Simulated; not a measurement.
Starting cell, C (space group R-3m):

```
CELL_PARAMETERS angstrom
      1.22764     0.70878     3.34924
     -1.22764     0.70878     3.34924
      0.00000    -1.41755     3.34924
ATOMIC_POSITIONS crystal
  C  0.33335 0.33335 0.33335
  C  0.66665 0.66665 0.66665
```

In each cell atom 1 (C, nearest neighbour C at 1.418 Å; its periodic images, 2.5 Å or more away, move with it) moves by s·(0.577, 0.577, 0.577) (along Cartesian [111]), the rest being held.

Level of theory: r2SCAN+rVV10 (plane waves to 500 eV, PAW, scalar-relativistic). k mesh 13×13×13 (Γ-centred), Fermi-Dirac smearing 0.05 eV. F∥ is the force on the atom along that direction. C was relaxed with its symmetry unable to fall. The relaxation of C began in C2/m and ended in this group. This is one of several known forms of C; the measured ambient cells at hand have space group No. 194 or 225 or 227.

```csv
s (Å),F∥ (eV/Å)
-0.140,6.424
-0.112,5.097
-0.084,3.776
-0.056,2.488
-0.028,1.229
0.000,-0.001
0.028,-1.195
0.056,-2.340
0.084,-3.418
0.112,-4.442
0.140,-5.404
```

What is the force constant k = d²E/ds² of this move at s = 0?

43.4 eV/Å². The forces along the line at the two nearest points give (1.229 − (-1.195)) / (2·0.028) = 43.29 eV/Å²; the next pair corrects for the finite step.

(A displaced cell: forces are minus the slopes of the energy, force constants its curvatures, and phonons follow from these.)
